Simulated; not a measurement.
Data:

CaI$_{2}$:
```cif
data_CaI2
_chemical_formula_sum 'Ca1 I2'
_space_group_name_H-M_alt 'P 1'
_space_group_IT_number 1
_cell_length_a 4.54350
_cell_length_b 4.54350
_cell_length_c 7.87067
_cell_angle_alpha 90.000
_cell_angle_beta 90.000
_cell_angle_gamma 120.000
loop_
_space_group_symop_operation_xyz
  'x, y, z'
loop_
_atom_site_label
_atom_site_type_symbol
_atom_site_fract_x
_atom_site_fract_y
_atom_site_fract_z
_atom_site_occupancy
Ca1 Ca 0.00000 0.00000 0.00000 1
I1 I 0.33333 0.66667 0.22402 1
I2 I 0.66667 0.33333 0.77598 1
```

This is the PBE-relaxed structure.

Q: All from plane-wave PAW PBE, unless another level is named. Predict the smallest direct gap on the standard path.

A: 4.35 eV.

Q: Next, the conduction-band minimum?

A: at M (3 equivalent valleys).

Q: Next, the weight of the conduction-edge state by species (Voronoi cells)?

A: Ca 64 %, I 36 %.

Space group P-3m1 (CdI2 type). The workflow started from an entry of the Crystallography Open Database (COD). Whether it is the stable phase at ambient conditions was not checked. The cell was relaxed with PBE under the symmetry of its start; its stability against distortions is not shown here. The volume lies over 15 % above that of the usual cell of this phase: another minimum, or an error of the functional. A crystal of weakly bound layers computed without a dispersion correction: the cell and the soft elastic constants depend strongly on that. Spin–orbit coupling is left out wherever it is not named.

Potentials: the later of the program's two PAW sets.
